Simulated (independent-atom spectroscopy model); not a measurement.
Simulated for a thin foil from relativistic binary-encounter-Bethe cross sections with tabulated yields, Coster-Kronig feeding and branching; no absorption or detector response. Only a fixed set of main lines is modelled (Kα, Kβ; from Sc Lℓ, Lη, Lα, Lβ1-4,6,15, Lγ1-3; from Gd Mα and Mβ, which are rough), and Siegbahn partners within 80 eV are merged at their weighted mean. Lines under 0.5 % are left out. Conditions: 200 keV beam, spectrum up to 40 keV.

**Question.** Which composition gives this spectrum?

| energy (keV) | relative intensity |
| --- | --- |
| 1.405 | 100.0 |
| 1.449 | 34.2 |
| 3.335 | 2.9 |
| 3.606 | 0.99 |
| 3.768 | 77.6 |
| 4.029 | 35.0 |
| 4.101 | 14.4 |
| 4.173 | 0.62 |
| 4.302 | 10.4 |
| 4.572 | 4.8 |
| 4.829 | 3.0 |
| 6.151 | 3.5 |
| 6.944 | 81.8 |
| 7.058 | 0.96 |
| 7.745 | 6.8 |
| 7.811 | 35.8 |
| 7.909 | 0.83 |
| 7.939 | 9.3 |
| 8.189 | 13.9 |
| 9.088 | 6.3 |
| 9.412 | 4.0 |
| 27.202 | 7.4 |
| 27.472 | 13.7 |
| 30.978 | 3.9 |
| 31.704 | 0.78 |

In this model the signal per atom, relative to the largest, is 1.00 for the peak at 1.405, 0.776 for the peak at 3.768.

A. ErTe
B. ErTe₃
C. ErTe₂
D. Er₂Te₃

**Answer.** A. Assignments: 1.405 Er Mα1,2, 1.449 Er Mβ, 3.335 Te Lℓ, 3.606 Te Lη, 3.768 Te Lα1,2, 4.029 Te Lβ1, 4.101 Te Lβ3,4, 4.173 Te Lβ6, 4.302 Te Lβ2,15, 4.572 Te Lγ1, 4.829 Te Lγ2,3, 6.151 Er Lℓ, 6.944 Er Lα1,2, 7.058 Er Lη, 7.745 Er Lβ4, 7.811 Er Lβ1, 7.909 Er Lβ6, 7.939 Er Lβ3, 8.189 Er Lβ2,15, 9.088 Er Lγ1, 9.412 Er Lγ2,3, 27.202 Te Kα2, 27.472 Te Kα1, 30.978 Te Kβ1,3, 31.704 Te Kβ2. Intensity over signal per atom gives Er 100.0/1.00 ≈ 100, Te 77.6/0.776 ≈ 100, in the ratio 1 : 1.
